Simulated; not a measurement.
Monolayer B (striped borophene-type, Pmmn in the vacuum cell, 2 atoms) under equal strain ε along x and y, atoms relaxed, r²SCAN+D4 (plane waves, PAW). The layer is buckled, and its buckling height relaxes with strain; strained cells keep their two atoms and symmetry, so ripples and other distortions that need a larger cell or lower symmetry are not allowed; words on stability below refer to the unstrained layer.

```
ε (%)  tension xx (N/m)
-----  ----------------
-4                    ?
-2                -8.21
0                  0.00
2                  7.45
4                 13.23
```

Q: Fit the shown tensions and predict the withheld one.

A: A parabola gives σ = 0.14 + 389.2ε + (-1519)ε² N/m, whose slope estimates C11 + C12. At ε = -0.04 that is -17.86 N/m. The run itself gave -18.93 N/m.

The layer was typed in or built on a layer type; whether it exists free-standing was not checked. Symmetry was held in the r²SCAN+D4 relaxation; its stability against distortions is not shown here.

Potentials: the later of the program's two PAW sets.
